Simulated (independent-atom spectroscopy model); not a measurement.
## X-ray reflectivity of LiNbO₃ / ZrO₂ / Pd / WO₃ / InP

Simulated: specular X-ray reflectivity by Parratt recursion with Névot-Croce roughness and Henke factors; no beam divergence or background; θ is the grazing angle of incidence, not 2θ. Photon energy 10000 eV; layers from the top.

| layer | density (g/cm³) | thickness (nm) | roughness of its top (nm) |
| --- | --- | --- | --- |
| LiNbO₃ | 4.57 | 14.7 | 0.56 |
| ZrO₂ | 5.68 | 2.48 | 0.58 |
| Pd | 10.69 | 4.42 | 0.72 |
| WO₃ | 6.88 | 13 | 0.94 |
| InP | 4.81 | substrate | 0.81 |

| θ (°) | log₁₀ R |
| --- | --- |
| 0.07 | -0.01 |
| 0.09 | -0.01 |
| 0.11 | -0.01 |
| 0.13 | -0.01 |
| 0.15 | -0.02 |
| 0.17 | -0.02 |
| 0.19 | -0.03 |
| 0.21 | -0.04 |
| 0.23 | -0.06 |
| 0.25 | -0.10 |
| 0.27 | -0.28 |
| 0.29 | -0.72 |
| 0.31 | -0.57 |
| 0.33 | -0.54 |
| 0.35 | -0.59 |
| 0.37 | -0.74 |
| 0.39 | -1.04 |
| 0.41 | -1.41 |
| 0.43 | -1.46 |
| 0.45 | -1.35 |
| 0.47 | -1.33 |
| 0.49 | -1.41 |
| 0.51 | -1.56 |
| 0.53 | -1.80 |
| 0.55 | -2.19 |
| 0.57 | -2.65 |
| 0.59 | -2.54 |
| 0.61 | -2.29 |
| 0.63 | -2.22 |
| 0.65 | -2.31 |
| 0.67 | -2.53 |
| 0.69 | -2.84 |
| 0.71 | -3.26 |
| 0.73 | -3.94 |
| 0.75 | -4.42 |
| 0.77 | -3.59 |
| 0.79 | -3.25 |
| 0.81 | -3.18 |
| 0.83 | -3.31 |
| 0.85 | -3.57 |
| 0.87 | -3.77 |
| 0.89 | -3.72 |
| 0.91 | -3.68 |
| 0.93 | -3.81 |
| 0.95 | -4.17 |
| 0.97 | -4.59 |
| 0.99 | -4.39 |
| 1.01 | -4.11 |
| 1.03 | -3.97 |
| 1.05 | -3.88 |
| 1.07 | -3.83 |
| 1.09 | -3.83 |
| 1.11 | -3.96 |
| 1.13 | -4.27 |
| 1.15 | -4.99 |
| 1.17 | -5.78 |
| 1.19 | -4.64 |
| 1.21 | -4.29 |
| 1.23 | -4.16 |
| 1.25 | -4.14 |

The reflectivity stays below one half from 0.29° on. Away from its ends the grid shows 7 minima deeper than 0.02 in log₁₀ R, and log₁₀ R is -4.1 at 1.25°.
